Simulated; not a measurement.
SrTl: stiffness from a series of strains

```yaml
crystal:
  lattice:
    - [4.03200, 0.00000, 0.00000]
    - [0.00000, 4.03200, 0.00000]
    - [0.00000, 0.00000, 4.03200]
  atoms:
    - { symbol: Sr, position: [0.00000, 0.00000, 0.00000] }
    - { symbol: Tl, position: [0.50000, 0.50000, 0.50000] }
```

Atom numbers follow the list: Sr1, Tl2.

The cell is COD entry 1540774, as deposited and not checked against the literature; nothing was relaxed. It is an old determination, and later ones may differ.

Spin–orbit coupling is left out, though it moves levels of the heavy atoms by tenths of an eV or more.

The calculation used DFT, LDA, all-electron LAPW, scalar-relativistic.

The runs use a Γ-centred 8×8×8 k mesh, Fermi–Dirac smearing of 0.05 eV, basis error target 0.5 meV/atom, no spin polarisation.

The strain is applied along the Cartesian axes of the cell as listed (the other components stay zero). Fractional coordinates are held (clamped ions).

σ is the change of stress from the unstrained cell, whose pressure is -1.85 GPa (positive in compression); in σ tension is positive, so slopes are stress–strain coefficients at that pressure. In a metal the k mesh adds noise.

Only quantities that a quadratic follows smoothly over the whole series are listed; rougher ones are left out.

```csv
εzz,σzz (GPa),σxx (GPa)
-0.0200,-0.75,-0.45
0.0000,0.00,0.00
0.0100,0.37,0.20
0.0200,0.73,0.38
```

Problem. Fit the series and read off the stiffness at zero strain.

Solution. Least-squares fits y = p0 + p1 x + p2 x² to the rows give σzz (GPa): p1 = 37, p2 = -27; σxx (GPa): p1 = 20.8, p2 = -89. So C11 = 37 GPa and C12 = 21 GPa, which gives B = (C11 + 2 C12)/3 = 26 GPa.

Problem. One run, at εzz = -0.0100, is withheld. Predict its row.

Solution. The fits give -0.37, -0.22; the run gave -0.38, -0.21.

Run times: 5 timed runs behind this (inputs of 2 atoms) took 20 to 23 s of wall time each (median 23 s), on one thread of Intel Xeon Platinum 8375C (Ice Lake). Launch command: `dft run input.yaml --threads 1 --pin off --max-ram 3072MiB --backend cpu --events-out ev --progress --plain --runs-dir out`. The hosts were shared, and the program was a development build.
